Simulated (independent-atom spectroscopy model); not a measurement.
Simulated: specular X-ray reflectivity by Parratt recursion with Névot-Croce roughness and Henke factors; no beam divergence or background; θ is the grazing angle of incidence, not 2θ. Photon energy 17479.3 eV (λ = 0.7093 Å).

Q: A film of AlAs lies on MgO (density 3.58 g/cm³, roughness 0.48 nm). What thickness, density and surface roughness give this curve?

(θ (°), log₁₀ R): (0.090, -0.05), (0.130, -1.24), (0.170, -1.60), (0.210, -2.00), (0.250, -2.69), (0.290, -3.06), (0.330, -3.05), (0.370, -3.30), (0.410, -3.86), (0.450, -4.14), (0.490, -4.03), (0.530, -4.21), (0.570, -4.75), (0.610, -5.14), (0.650, -4.91), (0.690, -5.01), (0.730, -5.54), (0.770, -6.21), (0.810, -5.80), (0.850, -5.80), (0.890, -6.27), (0.930, -7.51), (0.970, -6.74), (1.010, -6.60), (1.050, -6.98), (1.090, -8.46), (1.130, -7.73), (1.170, -7.41), (1.210, -7.68), (1.250, -8.57), (1.290, -8.61), (1.330, -8.23), (1.370, -8.39), (1.410, -8.94)

A: The curve was made with thickness 12 nm, density 3.27 g/cm³ and roughness 0.71 nm. In a fit the fringe spacing fixes the thickness, the fringe contrast the density (the film is lighter than the substrate, whose critical angle can dominate), and the decay at high angle the roughness. Three successive clear minima on this grid, from 0.93° to 1.29°, give λ/(2Δsin θ) ≈ 11 nm without a refraction correction.
